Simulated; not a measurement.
A starting guess for ZnInNO:

```yaml
crystal:
  lattice:
    - [3.42900, 0.00000, 0.00000]
    - [-1.71450, 2.96960, 0.00000]
    - [0.00000, 0.00000, 5.57520]
  atoms:
    - { symbol: In, position: [0.33333, 0.66667, 0.50716] }
    - { symbol: Zn, position: [0.66667, 0.33333, 0.99731] }
    - { symbol: O, position: [0.33333, 0.66667, 0.10860] }
    - { symbol: N, position: [0.66667, 0.33333, 0.63692] }
```

Question: What pressure and largest force component does plane-wave PAW PBEsol find here?

Answer: -3.5 GPa and 0.42 eV/Å.

Question: Cell and atoms are relaxed under the start's symmetry. What changes?

Answer: The volume shrinks by 2.6 % and the energy changes by -11 meV/atom; space group P3m1. Structure at the end of this first relaxation, on a coarse k-mesh:
```yaml
crystal:
  lattice:
    - [3.43887, 0.00000, 0.00000]
    - [-1.71944, 2.97815, 0.00000]
    - [0.00000, 0.00000, 5.39949]
  atoms:
    - { symbol: In, position: [0.33333, 0.66667, 0.51009] }
    - { symbol: Zn, position: [0.66667, 0.33333, 0.99675] }
    - { symbol: O, position: [0.33333, 0.66667, 0.11103] }
    - { symbol: N, position: [0.66667, 0.33333, 0.63212] }
```

The start of the workflow was typed in or built on a structure type; neither database checked (COD, Materials Project) lists it. Whether it is the stable phase at ambient conditions was not checked. The PBEsol relaxation kept the symmetry of its start; its stability against distortions is not shown here.

Potentials: the earlier of the program's two PAW sets. The files were generated under PBE; for other functionals the program regenerates the frozen cores, and for LDA and PBEsol the local potential too.
